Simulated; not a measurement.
Ta$_{2}$CH$_{2}$O$_{2}$:
```yaml
crystal:
  lattice:
    - [3.18307, 0.00000, 0.00000]
    - [-1.59154, 2.75662, 0.00000]
    - [0.00000, 0.00000, 40.00000]
  atoms:
    - { symbol: H, position: [0.33333, 0.66667, 0.41429] }
    - { symbol: O, position: [0.33333, 0.66667, 0.43851] }
    - { symbol: Ta, position: [0.66667, 0.33333, 0.47239] }
    - { symbol: C, position: [0.00000, 0.00000, 0.50000] }
    - { symbol: Ta, position: [0.33333, 0.66667, 0.52761] }
    - { symbol: O, position: [0.66667, 0.33333, 0.56149] }
    - { symbol: H, position: [0.66667, 0.33333, 0.58571] }
```
The layer is periodic in x and y and isolated along z.

Relaxed with r²SCAN+D4.

**Question.** All from plane-wave PAW r²SCAN+D4, unless another level is named. Give the electronic character.

**Answer.** metallic.

**Question.** And the work function?

**Answer.** 2.58 eV.

**Question.** Give the gap with spin–orbit coupling.

**Answer.** none.

Space group P-3m1 (M2XT2 MXene (fcc sites)-type). The layer was typed in or built on a layer type; whether it exists free-standing was not checked. Symmetry was held in the r²SCAN+D4 relaxation; its stability against distortions is not shown here. The run is not spin-polarised. Scalar-relativistic: spin–orbit coupling is off unless named, which matters more the heavier the elements.

Potentials: the later of the program's two PAW sets.
